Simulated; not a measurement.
Problem. CsH (rock salt, space group No. 225) is relaxed with PBE (plane waves, PAW). What lattice parameters of the conventional cell result?

Solution. a = 6.434 Å.

Problem. Is it a metal or does it have a gap at this level?

Solution. A gap of 2.36 eV, direct.

Space group Fm-3m (rock salt). The workflow started from an entry of the Crystallography Open Database (COD). Whether it is the stable phase at ambient conditions was not checked. Symmetry was held in the PBE relaxation; whether a distortion lowers the energy is not shown. Scalar-relativistic: spin–orbit coupling is off unless named, which matters more the heavier the elements.

Potentials: the later of the program's two PAW sets.
